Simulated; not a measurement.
Input:

Input:
```yaml
crystal:
  lattice:
    - [6.2730945508, 0.0, 0.0]
    - [0.0, 6.2730945508, 0.0]
    - [0.0, 0.0, 26.0]
  periodic: [true, true, false]
  atoms:
    - { symbol: Ni, position: [0.0, 0.0, 0.5] }
    - { symbol: Ni, position: [0.5, 0.5, 0.5] }
    - { symbol: Sb, position: [0.1509359726, 0.6509359726, 0.5] }
    - { symbol: Sb, position: [0.8490640274, 0.3490640274, 0.5] }
    - { symbol: Sb, position: [0.6509359726, 0.8490640274, 0.5] }
    - { symbol: Sb, position: [0.3490640274, 0.1509359726, 0.5] }
kpoints:
  mp_grid: { grid: [10, 10, 1] }
hamiltonian:
  xc: r2scan
  dispersion: d4
  pseudopotentials: { kind: paw }
scf:
  occupations: { method: gaussian, width: 0.05 }
relax:
  f_tol: 0.005
  max_steps: 150
output:
  eigenvalues: true
  stress: true
  write_potential: true
  volumetric_format: []
```

Output (shortened):

```
WARN output.stress: scf.convergence.dr2_threshold = 2.5e-8 eV (the default of a walk held to its f_tol) is looser than the 6e-10 eV advised for a printed …
Pseudopotential: Ni, paw, valence charge 18
Pseudopotential: Sb, paw, valence charge 15
Functional definition: r2SCAN
Crystal: 6 atoms, lattice volume = 1023.145 Å³
Basis set: ecut = 500 eV, 26019 PW (Γ), exchange–correlation on 192×192×768 points (64 copies of the dense FFT grid, shifted against one another)
Bands: 58, of which v1, the nominal top of the filled ones, is band 48 counted from 1 (47 counted from 0)
Symmetry: 16 space group operations
Space group: P4/mbm (ITA 127), of the structure as read, at distance tolerance 1.0e-4 Å
k-points: 21 of 100
SCF iter   1: F=—  HF=-37685.004858 eV  |F-HF|=—  |Δ(HF+E_count)|=         —  Δρ=6.44e-3  dr2=2.97e-1  dr2_τ=1.16e-1  ethr=1.77e-3  ⟨swp⟩=17.9  Hψ=8181  notcnv=0  defer=15
preconditioner: auto → LDOS
SCF iter   2: F=—  HF=-37685.168269 eV  |F-HF|=—  |Δ(HF+E_count)|=   1.63e-1  Δρ=3.84e-3  dr2=1.01e-1  dr2_τ=8.26e-3  ethr=3.10e-4  ⟨swp⟩=3.9  Hψ=2654  notcnv=0  defer=112
SCF iter   3: F=—  HF=-37685.201072 eV  |F-HF|=—  |Δ(HF+E_count)|=   3.28e-2  Δρ=3.99e-3  dr2=1.15e-1  dr2_τ=2.87e-4  ethr=1.05e-4  ⟨swp⟩=3.1  Hψ=1967  notcnv=0  defer=112
SCF iter   4: F=—  HF=-37685.192158 eV  |F-HF|=—  |Δ(HF+E_count)|=   8.91e-3  Δρ=1.57e-3  dr2=1.82e-2  dr2_τ=1.18e-4  ethr=1.05e-4  ⟨swp⟩=2.7  Hψ=1383  notcnv=0  defer=112
SCF iter   5: F=—  HF=-37685.191472 eV  |F-HF|=—  |Δ(HF+E_count)|=   6.86e-4  Δρ=6.40e-5  dr2=6.89e-5  dr2_τ=5.90e-6  ethr=1.90e-5  ⟨swp⟩=2.9  Hψ=1737  notcnv=0  defer=112
SCF iter   6: F=—  HF=-37685.191569 eV  |F-HF|=—  |Δ(HF+E_count)|=   9.75e-5  Δρ=9.78e-5  dr2=8.24e-5  dr2_τ=2.47e-7  ethr=7.18e-8  ⟨swp⟩=4.0  Hψ=3009  notcnv=0  defer=112
SCF iter   7: F=—  HF=-37685.191572 eV  |F-HF|=—  |Δ(HF+E_count)|=   2.49e-6  Δρ=6.78e-6  dr2=6.29e-7  dr2_τ=3.27e-8  ethr=7.18e-8  ⟨swp⟩=2.7  Hψ=1526  notcnv=0  defer=112
SCF iter   8: F=—  HF=-37685.191573 eV  |F-HF|=—  |Δ(HF+E_count)|=   1.70e-6  Δρ=1.62e-5  dr2=1.58e-6  dr2_τ=8.17e-9  ethr=6.51e-10  ⟨swp⟩=35.0  Hψ=16745  notcnv=0
SCF iter   9: F=-37685.191573 eV  HF=-37685.191573 eV  |F-HF|=1.94e-9  |Δ(HF+E_count)|=  9.60e-10  Δρ=1.76e-6  dr2=2.68e-8  dr2_τ=1.17e-9  ethr=6.51e-10  ⟨swp⟩=17.8  Hψ=11915  notcnv=0
SCF 1 converged in 9 iterations: F = -37685.191573 eV  dr2 = 2.68e-8
relax step   1: F+E_penalty+E_count = -37685.19157323 eV  Δ(F+E_penalty+E_count) = +0.000e0 eV  max|allowed force component| = 1.073e-1 eV/Å  Δτ_max = 0.0000 Å  (9 SCF iters, dr2 threshold 6.25e-7 eV, accepted)
Crystal: 6 atoms, lattice volume = 1023.145 Å³
iter 1 solved again at ethr=1.47e-6 eV; its pass at ethr=3.10e-3 eV (dr2=1.41e-3 eV) is discarded
SCF iter   1: F=—  HF=-37685.177695 eV  |F-HF|=—  |Δ(HF+E_count)|=         —  Δρ=4.06e-4  dr2=1.38e-3  dr2_τ=1.71e-2  ethr=1.47e-6  ⟨swp⟩=3.6  Hψ=4042  notcnv=0  defer=108
preconditioner: auto → LDOS
SCF iter   2: F=—  HF=-37685.191815 eV  |F-HF|=—  |Δ(HF+E_count)|=   1.41e-2  Δρ=3.08e-4  dr2=1.01e-3  dr2_τ=4.96e-5  ethr=1.44e-6  ⟨swp⟩=4.0  Hψ=2591  notcnv=0  defer=108
SCF iter   3: F=—  HF=-37685.191723 eV  |F-HF|=—  |Δ(HF+E_count)|=   9.15e-5  Δρ=1.11e-4  dr2=6.28e-5  dr2_τ=1.94e-6  ethr=1.05e-6  ⟨swp⟩=3.0  Hψ=2330  notcnv=0  defer=108
SCF iter   4: F=—  HF=-37685.191871 eV  |F-HF|=—  |Δ(HF+E_count)|=   1.48e-4  Δρ=1.30e-4  dr2=1.19e-4  dr2_τ=3.72e-7  ethr=6.54e-8  ⟨swp⟩=3.2  Hψ=2602  notcnv=0  defer=108
SCF iter   5: F=—  HF=-37685.191869 eV  |F-HF|=—  |Δ(HF+E_count)|=   1.98e-6  Δρ=1.63e-5  dr2=2.97e-6  dr2_τ=6.36e-8  ethr=6.54e-8  ⟨swp⟩=2.7  Hψ=1528  notcnv=0  defer=108
SCF iter   6: F=—  HF=-37685.191871 eV  |F-HF|=—  |Δ(HF+E_count)|=   2.11e-6  Δρ=1.63e-5  dr2=2.29e-6  dr2_τ=1.03e-8  ethr=7.49e-10  ⟨swp⟩=31.1  Hψ=16304  notcnv=0
SCF iter   7: F=-37685.191872 eV  HF=-37685.191872 eV  |F-HF|=2.81e-7  |Δ(HF+E_count)|=   5.83e-7  Δρ=8.00e-6  dr2=4.80e-7  dr2_τ=1.47e-9  ethr=7.49e-10  ⟨swp⟩=19.7  Hψ=12063  notcnv=0
SCF 2 converged in 7 iterations: F = -37685.191872 eV  dr2 = 4.80e-7
relax step   2: F+E_penalty+E_count = -37685.19187160 eV  Δ(F+E_penalty+E_count) = -2.984e-4 eV  max|allowed force component| = 9.716e-2 eV/Å  Δτ_max = 0.0165 Å  (7 SCF iters, dr2 threshold 7.19e-7 eV, accepted)
Crystal: 6 atoms, lattice volume = 1023.145 Å³
SCF iter   1: F=—  HF=-37685.190593 eV  |F-HF|=—  |Δ(HF+E_count)|=         —  Δρ=1.98e-4  dr2=3.06e-4  dr2_τ=4.26e-3  ethr=3.59e-6  ⟨swp⟩=3.9  Hψ=3157  notcnv=0  defer=108
preconditioner: auto → LDOS
SCF iter   2: F=—  HF=-37685.194127 eV  |F-HF|=—  |Δ(HF+E_count)|=   3.53e-3  Δρ=1.75e-4  dr2=3.03e-4  dr2_τ=1.25e-5  ethr=3.19e-7  ⟨swp⟩=4.0  Hψ=2851  notcnv=0  defer=110
SCF iter   3: F=—  HF=-37685.194065 eV  |F-HF|=—  |Δ(HF+E_count)|=   6.21e-5  Δρ=5.70e-5  dr2=1.66e-5  dr2_τ=5.12e-7  ethr=3.16e-7  ⟨swp⟩=3.0  Hψ=2269  notcnv=0  defer=110
SCF iter   4: F=—  HF=-37685.194115 eV  |F-HF|=—  |Δ(HF+E_count)|=   5.08e-5  Δρ=7.62e-5  dr2=4.09e-5  dr2_τ=1.40e-7  ethr=1.73e-8  ⟨swp⟩=3.7  Hψ=2612  notcnv=0  defer=110
SCF iter   5: F=—  HF=-37685.194112 eV  |F-HF|=—  |Δ(HF+E_count)|=   2.99e-6  Δρ=1.10e-5  dr2=1.18e-6  dr2_τ=2.46e-8  ethr=1.73e-8  ⟨swp⟩=2.8  Hψ=1578  notcnv=0  defer=110
SCF iter   6: F=—  HF=-37685.194113 eV  |F-HF|=—  |Δ(HF+E_count)|=   9.02e-7  Δρ=9.87e-6  dr2=8.31e-7  dr2_τ=2.77e-9  ethr=6.15e-10  ⟨swp⟩=29.3  Hψ=14644  notcnv=0
SCF iter   7: F=-37685.194113 eV  HF=-37685.194114 eV  |F-HF|=8.25e-8  |Δ(HF+E_count)|=   2.77e-7  Δρ=4.56e-6  dr2=1.48e-7  dr2_τ=3.94e-10  ethr=6.15e-10  ⟨swp⟩=19.1  Hψ=10880  notcnv=0
SCF 3 converged in 7 iterations: F = -37685.194113 eV  dr2 = 1.48e-7
relax step   3: F+E_penalty+E_count = -37685.19411346 eV  Δ(F+E_penalty+E_count) = -2.242e-3 eV  max|allowed force component| = 2.093e-3 eV/Å  Δτ_max = 0.0083 Å  (7 SCF iters, dr2 threshold 5.90e-7 eV, accepted)
Crystal: 6 atoms, lattice volume = 1023.145 Å³
iter 1 solved again at ethr=1.52e-10 eV; its pass at ethr=3.10e-3 eV (dr2=1.46e-7 eV) is discarded
SCF iter   1: F=—  HF=-37685.194114 eV  |F-HF|=—  |Δ(HF+E_count)|=         —  Δρ=4.53e-6  dr2=1.47e-7  dr2_τ=4.17e-10  ethr=1.52e-10  ⟨swp⟩=1.0  Hψ=2982  notcnv=0
preconditioner: auto → LDOS
SCF iter   2: F=—  HF=-37685.194113 eV  |F-HF|=—  |Δ(HF+E_count)|=   4.12e-7  Δρ=6.79e-6  dr2=2.94e-7  dr2_τ=1.75e-9  ethr=1.52e-10  ⟨swp⟩=2.3  Hψ=2086  notcnv=0
SCF iter   3: F=-37685.194114 eV  HF=-37685.194114 eV  |F-HF|=5.35e-8  |Δ(HF+E_count)|=   4.11e-7  Δρ=7.61e-7  dr2=4.64e-9  dr2_τ=5.20e-11  ethr=2.60e-11  ⟨swp⟩=17.0  Hψ=14441  notcnv=0
SCF 4 converged in 3 iterations: F = -37685.194114 eV  dr2 = 4.64e-9
relax step   4: F+E_penalty+E_count = -37685.19411360 eV  Δ(F+E_penalty+E_count) = -1.349e-7 eV  max|allowed force component| = 2.105e-3 eV/Å  Δτ_max = 0.0000 Å  (3 SCF iters, accepted)
Crystal: 6 atoms, lattice volume = 1023.145 Å³
iter 1 solved again at ethr=4.70e-12 eV; its pass at ethr=3.10e-3 eV (dr2=4.51e-9 eV) is discarded
SCF iter   1: F=—  HF=-37685.194114 eV  |F-HF|=—  |Δ(HF+E_count)|=         —  Δρ=7.61e-7  dr2=4.64e-9  dr2_τ=5.20e-11  ethr=4.70e-12  ⟨swp⟩=1.4  Hψ=3392  notcnv=0
preconditioner: auto → LDOS
SCF iter   2: F=-37685.194114 eV  HF=-37685.194114 eV  |F-HF|=2.68e-8  |Δ(HF+E_count)|=   2.88e-8  Δρ=6.71e-7  dr2=2.69e-9  dr2_τ=3.84e-11  ethr=4.70e-12  ⟨swp⟩=15.3  Hψ=10870  notcnv=0
SCF 5 converged in 2 iterations: F = -37685.194114 eV  dr2 = 2.69e-9
WARN: The output density's exchange-correlation potential varies sharply where the density is thin …
the relaxation is at rest under the 16 symmetry operations that the run kept from its start: a minimum is not shown …
SCF converged after 2 iterations
Stability not checked: this state was not tested for a lower state beside it, because too few of the mixer's solves of this state at the end of the SCF gave a …
Free energy (F): -37685.194114 eV
Harris-Foulkes:  -37685.194114 eV  (|F-HF|=2.68e-8)
Internal energy: -37685.188437 eV  (E = F + TS)
E sigma→0 (E₀):  -37685.191275 eV
Entropy (-TS):   -0.005677 eV (-0.946 meV/atom)
Fermi energy:    -5.004002 eV
--- Per-component energies (eV) ---
  E_band       = -3012.790505
  E_kinetic    = 1399.166104
  E_local      = -139878.234818  (includes V_loc(G=0)·N_el)
  E_nonlocal   = 2743.930496
  E_hartree    = 68246.034123
  E_xc         = -665.465958
  E_vxc        = -644.548535  (∫ρ·V_xc dr)
  E_paw        = -21708.866013  (= ΣΔE_a)
  E_vpaw       = -3171.406686  (= ΣTr[D̂ρ^β])
  E_aug_tail   = 0.000466  (compensation charges beyond the density's cutoff)
  E_vtau       = 46.240743  (kinetic-family band-sum trace: ∫τ·v_τ [+ j·A + Jᵃ·Aᵃ] dr)
  E_ewald      = 52177.236650
  E_disp       = -0.413498  (pairwise vdW)
  E_core_change = 1.424011  (= ΣΔE_core)
  E_smearing   = -0.005677  (= −TS)
  E_closure    = 0.000000  (closes the sum)
  Σ components = -37685.194114   (vs F -37685.194114, Δ=0.00e0)
  [band-id]    e_kinetic+e_local+e_nonlocal+2·e_hartree+e_vxc+e_vpaw+e_augmentation_tail+e_vtau = -3012.783985   (vs E_band -3012.790505, Δ=6.52e-3)
--- Forces (eV/Å), atoms counted from 1 ---
  atom   1  Ni     0.00000000     0.00000000     0.00000000
  atom   2  Ni     0.00000000     0.00000000     0.00000000
  atom   3  Sb     0.00210571     0.00210571     0.00000000
  atom   4  Sb    -0.00210571    -0.00210571     0.00000000
  atom   5  Sb     0.00210571    -0.00210571     0.00000000
  atom   6  Sb    -0.00210571     0.00210571     0.00000000
  max |Σ_I F_I| component: 3.47e-18 eV/Å
--- 2D stress c σ (N/m, compression-positive) ---
        2.749161       0.000000       0.000000
        0.000000       2.749161       0.000000
        0.000000       0.000000       0.000000
  P = ½ c Tr σ = 2.7492 N/m
--- Band table (eV; the first three rows and the last of 21) ---
  k-point 0: bands = ["-111.5973", "-111.5972", "-70.7633", "-70.7633", "-70.7626", "-70.7626", "-70.0824", "-70.0823", "-34.5757", "-34.5708", "-34.4696", "-34.4518", "-34.4123", "-34.4123", "-34.3831", "-34.3725", "-34.3599", "-34.3599", "-34.3573", …
  k-point 1: bands = ["-111.5973", "-111.5972", "-70.7632", "-70.7632", "-70.7626", "-70.7626", "-70.0824", "-70.0823", "-34.5756", "-34.5710", "-34.4692", "-34.4524", "-34.4127", "-34.4113", "-34.3817", "-34.3728", "-34.3616", "-34.3615", "-34.3568", …
  k-point 2: bands = ["-111.5973", "-111.5972", "-70.7632", "-70.7632", "-70.7626", "-70.7626", "-70.0824", "-70.0823", "-34.5755", "-34.5715", "-34.4682", "-34.4539", "-34.4127", "-34.4084", "-34.3791", "-34.3747", "-34.3654", "-34.3651", "-34.3553", …
  k-point 20: bands = ["-111.5972", "-111.5972", "-70.7632", "-70.7632", "-70.7626", "-70.7626", "-70.0823", "-70.0823", "-34.5734", "-34.5734", "-34.4609", "-34.4609", "-34.4135", "-34.4135", "-34.3828", "-34.3828", "-34.3652", "-34.3652", "-34.3550", …
  ° read free of the cell's end (the report's vacuum.weakly_bound_levels)
--- Relaxed structure (4 steps of the walk, 4 accepted, 0 SCFs on fresh bases) ---
  F+E_penalty+E_count = -37685.19411360 eV   max|allowed force component| = 2.105e-3 eV/Å
  cell:  # Å, volume = 1023.1446 Å³
    - [6.2730945508, 0.0, 0.0]
    - [0.0, 6.2730945508, 0.0]
    - [0.0, 0.0, 26.0]
  atoms:
    - { symbol: Ni, position: [0.0, 0.0, 0.5] }
    - { symbol: Ni, position: [0.49999999999999994, 0.49999999999999994, 0.5] }
    - { symbol: Sb, position: [0.15186819728557036, 0.6518681972855704, 0.5] }
    - { symbol: Sb, position: [0.8481318027144295, 0.3481318027144296, 0.5] }
    - { symbol: Sb, position: [0.6518681972855704, 0.8481318027144295, 0.5] }
    - { symbol: Sb, position: [0.3481318027144296, 0.15186819728557036, 0.5] }
```

Cost: around 11 core-minutes (rough) on shared cores.

This run is a variant of the relaxed cell: strain -2 % along x, -2 % along y, atoms relaxed.

The layer was typed in or built on a layer type; whether it exists free-standing was not checked. It is flat by the symmetry kept. The strained cell keeps its size and symmetry.

Potentials: the later of the program's two PAW sets.

The program is a plane-wave DFT code.
